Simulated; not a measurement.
SiO$_{2}$ in space group P4_32_12 (No. 96; Si on 4a, O on 8b), plane-wave PAW PBEsol, all energies at zero smearing, with the estimated change up to a 700 eV cutoff added, with one set of potentials and settings (totals compare only within such a set). Cell of 12 atoms (4 Si, 8 O): -6986.550 eV.

```json
[
 {"element": "Si", "reference phase": "Fd-3m, 2 atoms in the cell", "E (eV/atom)": "-621.4938"},
 {"element": "O", "reference phase": "C2/m, 4 atoms in the cell, spin-polarised", "E (eV/atom)": "-558.3609"}
]
```

Formation energy per atom, worked out: (-6986.550 − 4×(-621.4938) − 8×(-558.3609))/12 = -2.807 eV/atom (-271 kJ per mol of atoms), at 0 K, without zero-point energy or fitted corrections.

The workflow started from a Materials Project entry (that database holds measured and hypothetical structures alike); the Crystallography Open Database files this formula in space group No. 96, but the cells were not matched. It is not the phase usual at ambient conditions (space group No. 92, 152, 154). Symmetry was held in the PBEsol relaxation; its stability against distortions is not shown here. The references are the lowest solids computed at this level, not always the standard phases (solids in place of the gases).

Potentials: the earlier of the program's two PAW sets. The files were generated under PBE; for other functionals the program regenerates the frozen cores, and for LDA and PBEsol the local potential too.
